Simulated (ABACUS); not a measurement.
Set-up for a self-consistent single point of SrTiO3 (P4/mmm, 5 atoms in the cell; from Materials Project mp-5229, changed as shown).

```
SrTiO3
1.0
    3.91270     0.00000     0.00000
    0.00000     3.91270     0.00000
    0.00000     0.00000     3.83445
Sr Ti O
1 1 3
Direct
  0.00000   0.00000   0.00000
  0.50000   0.50000   0.50000
  0.50000   0.00000   0.50000
  0.00000   0.50000   0.50000
  0.50000   0.50000   0.00000
```

Level of theory: PBE, PseudoDojo 0.5 standard norm-conserving PBE (tails mended) pseudopotentials (plane waves; ABACUS).

ABACUS settings:

| key | value |
|---|---|
| KPT | Gamma 6 6 6 0 0 0 |
| basis_type | pw |
| dft_functional | PBE |
| ecutwfc | 84 Ry |
| smearing_method | gaussian |
| smearing_sigma | 0.00367493 Ry |
| potentials | PseudoDojo 0.5 standard norm-conserving PBE (tails mended) |
| symmetry | 1 |
| symmetry_prec | 1e-05 |
| ks_solver | dav_subspace |
| scf_nmax | 100 |
| scf_thr | 1.0e-09 Ry |
| mixing_type | pulay |

Question: Estimate, at this level of theory: gap on the k-point mesh and pressure.

Answer: The run gave:

Gap on the k-point mesh: 1.90 eV
Pressure: 6.73 GPa

The gap is read on the k-point mesh of the run and can differ from the gap over the whole zone at this level.

For comparison: a first run was changed to give this one (lattice vector c scaled by 0.98), and from it to this one the free energy rises by 9.6 meV/atom, the pressure goes from 2.76 to 6.73 GPa and the gap on the mesh moves little (1.896 to 1.898 eV).

The structure comes from a collection of computed structures, made at another level of theory; the collection holds predicted forms beside known ones.

Cost on one core: around 70 core-seconds (rough).

“Tails mended”: in these copies of the files the far tail of each local potential was reset to the Coulomb form.
